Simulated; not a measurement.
**SrMg: stiffness from a series of strains**

```yaml
crystal:
  lattice:
    - [3.90000, 0.00000, 0.00000]
    - [0.00000, 3.90000, 0.00000]
    - [0.00000, 0.00000, 3.90000]
  atoms:
    - { symbol: Sr, position: [0.50000, 0.50000, 0.50000] }
    - { symbol: Mg, position: [0.00000, 0.00000, 0.00000] }
```

Atom numbers follow the list: Sr1, Mg2.

Conventional cell: a = 3.900 Å, b = 3.900 Å, c = 3.900 Å, α = 90.00°, β = 90.00°, γ = 90.00°. Sr (atom 1) has 8 Mg at 3.38 Å as nearest neighbours. Mg (atom 2) is surrounded by 8 Sr at 3.38 Å.

The cell is COD entry 9008822, as deposited and not checked against the literature; nothing was relaxed.

These are results of DFT, LDA, all-electron LAPW, scalar-relativistic, not measurements.

Settings: a Γ-centred 9×9×9 k mesh, Fermi–Dirac smearing of 0.05 eV, basis error target 0.5 meV/atom, no spin polarisation.

The strain is applied along the Cartesian axes of the cell as listed (γ is the engineering shear, twice εxy = εyz = εzx). Fractional coordinates are held (clamped ions).

σ is the change of stress from the unstrained cell, whose pressure is 3.43 GPa (positive in compression); in σ tension is positive, so slopes are stress–strain coefficients at that pressure. In a metal the k mesh adds noise.

Only quantities that a quadratic follows smoothly over the whole series are listed; rougher ones are left out.

| γ | σxy (GPa) |
| --- | --- |
| -0.0200 | -0.64 |
| 0.0000 | 0.00 |
| 0.0100 | 0.30 |
| 0.0200 | 0.59 |

Task: Fit the series and read off the stiffness at zero strain.

Result: Least-squares fits y = p0 + p1 x + p2 x² to the rows give σxy (GPa): p1 = 30.7, p2 = -61. So C44 (clamped ions) = 31 GPa.

Task: One run, at γ = -0.0100, is withheld. Predict its row.

Result: The fits give -0.31; the run gave -0.31.

Run times: 5 timed runs behind this (inputs of 2 atoms) took 6.3 to 12 s of wall time each (median 12 s), on one thread of Arm Neoverse V1 or Intel Xeon Platinum 8488C (Sapphire Rapids). Launch command: `dft run input.yaml --threads 1 --pin off --max-ram 3072MiB --backend cpu --events-out ev --progress --plain --runs-dir out`. The hosts were shared, so the times are rough. The program was a development build.
